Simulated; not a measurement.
SiGe in space group P-6m2 (No. 187; Ge on 1a, Si on 1f) at seven volumes, plane-wave PAW PBE, shape and atoms relaxed at each. One row is withheld.

| V (Å³/atom) | P (GPa) |
|---|---|
| 16.709 | 8.00 |
| 17.260 | 4.77 |
| 17.811 | 2.04 |
| 18.362 | 0.00 |
| 18.913 | -1.95 |
| 19.464 | -3.22 |
| 20.014 | ? |

Problem. Fit the shown pressures and predict the withheld one.

Solution. P = (3/2)B₀(x^(7/2) − x^(5/2))[1 + (3/4)(B′ − 4)(x − 1)] with x = (V₀/V)^(2/3). Least squares on the six rows gives V₀ = 18.338 Å³/atom, B₀ = 65.4 GPa, B′ = 5.93. At V = 20.014, x = 0.9434 and P = -4.41 GPa. The run itself gave -4.58 GPa.

The relaxed shape does not change smoothly with volume: from 18.913 to 19.464 Å³/atom, a grows from 3.635 to 3.725 Å while c shrinks from 3.306 to 3.239 Å. A smaller break lies between 17.811 and 18.362 Å³/atom, where a grows from 3.534 to 3.595 Å and c shrinks from 3.293 to 3.280 Å. All runs used one 13×13×12 k-mesh, and whether the breaks persist on a denser one was not tested. A single smooth curve is therefore only approximate here, and the fitted B₀ and B′ are effective values across these changes of shape.

The cell is a constructed one: a structure type filled with these elements; neither database checked (COD, Materials Project) lists it. Its standing as an ambient phase is unchecked. The PBE relaxation kept the symmetry of its start; its stability against distortions is not shown here.

Potentials: the later of the program's two PAW sets.
